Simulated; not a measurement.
ZrSiS:
Space group P4/nmm, origin choice 1 (No. 129); a = b = 3.5530 Å, c = 8.1395 Å, α = β = γ = 90.00°

```json
[
 {"atom": "S", "site": "2c", "symmetry": "4mm", "x": "0.5000", "y": "0.0000", "z": "0.3781"},
 {"atom": "Si", "site": "2a", "symmetry": "-4m2", "x": "0.0000", "y": "0.0000", "z": "0.0000"},
 {"atom": "Zr", "site": "2c", "symmetry": "4mm", "x": "0.0000", "y": "0.5000", "z": "0.2692"}
]
```

Relaxed at zero pressure with PBE (plane waves, PAW).

Problem. The volume is raised by 3 % and shape and atoms relax at that volume. What pressure results, and how do the axes share the change?

Solution. -3.4 GPa; a 0.8 %, b 0.8 %, c 1.3 %; the energy rises by 6 meV/atom.

Problem. Give the new structure.

Solution. 
Space group P4/nmm, origin choice 1 (No. 129); a = 3.5820 Å, b = 3.5820 Å, c = 8.2485 Å, α = 90.00°, β = 90.00°, γ = 90.00°

| atom | site | symmetry | x | y | z |
|---|---|---|---|---|---|
| S | 2c | 4mm | 0.5000 | 0.0000 | 0.3764 |
| Si | 2a | -4m2 | 0.0000 | 0.0000 | 0.0000 |
| Zr | 2c | 4mm | 0.0000 | 0.5000 | 0.2675 |

The phase is kept; no other phase was compared at this pressure.

The workflow started from an entry of the Crystallography Open Database (COD). Its standing as an ambient phase is unchecked. Symmetry was held in the PBE relaxation; whether a distortion lowers the energy is not shown. No spin polarisation was allowed.

Potentials: the later of the program's two PAW sets.
